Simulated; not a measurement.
ZnSnN2 in space group R-3m (No. 166; Sn on 3a, Zn on 3b, N on 6c), PBE+D3(BJ) (plane waves, PAW), all energies at zero smearing, with the estimated change up to a 700 eV cutoff added, with one set of potentials and settings (totals compare only within such a set). Cell of 4 atoms (1 Sn, 1 Zn, 2 N): -10111.220 eV.

```tsv
element	reference phase	E (eV/atom)
Sn	I4_1/amd, 2 atoms in the cell	-6024.5534
Zn	P6_3/mmc, 2 atoms in the cell	-3319.4483
N	P4_2/mnm, 4 atoms in the cell	-384.0790
```

Formation energy per atom, worked out: (-10111.220 − 1×(-6024.5534) − 1×(-3319.4483) − 2×(-384.0790))/4 = 0.235 eV/atom (23 kJ per mol of atoms), at 0 K, without zero-point energy or fitted corrections.

A made-up cell: these elements were put on the sites of a structure type; neither database checked (COD, Materials Project) lists it. Its standing as an ambient phase is unchecked. Symmetry was held in the PBE+D3(BJ) relaxation; its stability against distortions is not shown here. The references are the lowest solids computed at this level, not always the standard phases (solids in place of the gases). Scalar-relativistic: spin–orbit coupling is off unless named, which matters more the heavier the elements.

Potentials: the later of the program's two PAW sets.
